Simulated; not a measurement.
Here is the system:

GaN:
```cif
data_Ga4N4
_chemical_formula_sum 'Ga4 N4'
_space_group_name_H-M_alt 'P63mc'
_space_group_IT_number 186
_space_group_name_Hall 'P 6c -2c'
_cell_length_a 3.18261
_cell_length_b 3.18261
_cell_length_c 10.37036
_cell_angle_alpha 90.000
_cell_angle_beta 90.000
_cell_angle_gamma 120.000
loop_
_atom_site_label
_atom_site_type_symbol
_atom_site_symmetry_multiplicity
_atom_site_Wyckoff_symbol
_atom_site_fract_x
_atom_site_fract_y
_atom_site_fract_z
_atom_site_occupancy
Ga1 Ga 2 a 0.00000 0.00000 0.00059 1
Ga2 Ga 2 b 0.33333 0.66667 0.25025 1
N1 N 2 a 0.00000 0.00000 0.31247 1
N2 N 2 b 0.33333 0.66667 0.06232 1
```

This is the HSE06-relaxed structure.

Question: All from DFT-HSE06 with PAW potentials, unless another level is named. Give the band gap.

Answer: 3.10 eV (direct).

Question: Predict the valence-band maximum.

Answer: at Γ.

Space group P6_3mc. A made-up cell: these elements were put on the sites of a structure type. Its sites differ from those of the usual phase in this space group: another stacking or structure type. The HSE06 relaxation kept the symmetry of its start; its stability against distortions is not shown here. The hybrid was solved on a coarse mesh, the path and, where they were found, the r²SCAN edge points; its band edges are the extreme levels among these. Spin–orbit coupling is left out wherever it is not named.

Potentials: the later of the program's two PAW sets.
